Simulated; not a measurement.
A starting guess for ZnS:

```
CELL_PARAMETERS angstrom
      3.82270     0.00000     0.00000
     -1.91135     3.31056     0.00000
      0.00000     0.00000     6.26070
ATOMIC_POSITIONS crystal
  Zn 0.66667 0.33333 0.00000
  Zn 0.33333 0.66667 0.50000
  S  0.66667 0.33333 0.62520
  S  0.33333 0.66667 0.12520
```

What pressure does the unnamed program at the PBEsol level (PAW) find here?

-2.2 GPa.

Cell and atoms are relaxed under the start's symmetry. What changes?

The volume shrinks by 2.9 % and the energy changes by -4 meV/atom; space group P6_3mc. Structure at the end of this first relaxation, on a coarse k-mesh:
```
CELL_PARAMETERS angstrom
      3.78233     0.00000     0.00000
     -1.89116     3.27559     0.00000
      0.00000     0.00000     6.20729
ATOMIC_POSITIONS crystal
  Zn 0.66667 0.33333 0.99968
  Zn 0.33333 0.66667 0.49968
  S  0.66667 0.33333 0.62552
  S  0.33333 0.66667 0.12552
```

The cell was relaxed with PBEsol under the symmetry of its start.

Potentials: the later of the program's two PAW sets.
